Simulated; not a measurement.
### Question
NbN (NiAs type, P6_3/mmc) is relaxed with PBEsol in a plane-wave PAW code. What lattice parameters of the conventional cell result?

### Answer
a = 2.906 Å, c = 5.814 Å.

### Question
Is it a metal or does it have a gap at this level?

### Answer
No gap at this level.

The first step of the workflow began from a Materials Project structure, measured or hypothetical; the Crystallography Open Database files this formula in space group No. 194, but the cells were not matched. It is not the phase usual at ambient conditions (space group No. 225). Symmetry was held in the PBEsol relaxation; its stability against distortions is not shown here. The run is not spin-polarised. Spin–orbit coupling is left out wherever it is not named.

Potentials: the later of the program's two PAW sets.
